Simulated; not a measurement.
Ca3SnO (anti-perovskite)

```yaml
crystal:
  lattice:
    - [9.41156, 0.00000, 0.00000]
    - [0.00000, 4.70578, 0.00000]
    - [0.00000, 0.00000, 4.70578]
  atoms:
    - { symbol: Ca, position: [0.25000, 0.00000, 0.50000] }
    - { symbol: Ca, position: [0.75000, 0.00000, 0.50000] }
    - { symbol: Ca, position: [0.00000, 0.50000, 0.50000] }
    - { symbol: Ca, position: [0.50000, 0.50000, 0.50000] }
    - { symbol: Ca, position: [0.25000, 0.50000, 0.00000] }
    - { symbol: Ca, position: [0.75000, 0.50000, 0.00000] }
    - { symbol: Sn, position: [0.00000, 0.00000, 0.00000] }
    - { symbol: Sn, position: [0.50000, 0.00000, 0.00000] }
    - { symbol: O, position: [0.25000, 0.50000, 0.50000] }
    - { symbol: O, position: [0.75000, 0.50000, 0.50000] }
```

A phonon eigenvector at X = (0.5, 0.0, 0.0) is frozen into this cell: atom i moves by Q times the vector below, so Q is the largest atomic displacement, in Å. The cell is held. It is one choice among 2 degenerate patterns. (q is in reciprocal vectors of the primitive cell; the cell shown is doubled to hold the pattern.)

```json
[
 {"atom": "Ca1", "x": "0.000", "y": "0.000", "z": "1.000"},
 {"atom": "Ca2", "x": "0.000", "y": "0.000", "z": "-1.000"},
 {"atom": "Ca5", "x": "0.000", "y": "0.000", "z": "0.580"},
 {"atom": "Ca6", "x": "0.000", "y": "0.000", "z": "-0.580"},
 {"atom": "O9", "x": "0.000", "y": "0.000", "z": "0.455"},
 {"atom": "O10", "x": "0.000", "y": "0.000", "z": "-0.455"}
]
```

Atoms not listed stay in place.

Level of theory: LDA (plane waves to 420 eV, PAW, scalar-relativistic). k mesh 5×10×10 (Γ-centred), Fermi-Dirac smearing 0.05 eV. Energies are smeared free energies. With partly filled bands, energies and forces of such displacements shift with the k mesh and the smearing. At this level the bands of Ca3SnO touch or barely overlap. Ca3SnO was relaxed with its symmetry unable to fall. The zero of ΔE is the undisplaced structure. The last digit holds for this mesh only.

```json
[
 {"Q (Å)": "-0.1000", "ΔE (meV/cell)": "29.64"},
 {"Q (Å)": "-0.0833", "ΔE (meV/cell)": "withheld"},
 {"Q (Å)": "-0.0667", "ΔE (meV/cell)": "13.15"},
 {"Q (Å)": "-0.0500", "ΔE (meV/cell)": "7.39"},
 {"Q (Å)": "-0.0333", "ΔE (meV/cell)": "3.28"},
 {"Q (Å)": "-0.0167", "ΔE (meV/cell)": "0.82"},
 {"Q (Å)": "0.0000", "ΔE (meV/cell)": "0.00"},
 {"Q (Å)": "0.0167", "ΔE (meV/cell)": "0.82"},
 {"Q (Å)": "0.0333", "ΔE (meV/cell)": "3.28"},
 {"Q (Å)": "0.0500", "ΔE (meV/cell)": "7.39"},
 {"Q (Å)": "0.0667", "ΔE (meV/cell)": "13.15"},
 {"Q (Å)": "0.0833", "ΔE (meV/cell)": "withheld"},
 {"Q (Å)": "0.1000", "ΔE (meV/cell)": "29.64"}
]
```

**Question.** Fit an even polynomial form (powers 2, 4) to the given rows and predict ΔE at Q = -0.0833.

**Answer.** Least squares on the 11 given rows: ΔE = (2951)·Q² + (1266)·Q⁴, in meV/cell with Q in Å; root-mean-square residual 0.004 meV/cell. At -0.0833 the fit gives 20.54 meV/cell; the calculation gives 20.56 meV/cell, so the interpolation is off by -0.02 (-0.1 %). The quadratic term alone would give 20.48 meV/cell.

(A displaced cell: forces are minus the slopes of the energy, force constants its curvatures, and phonons follow from these.)
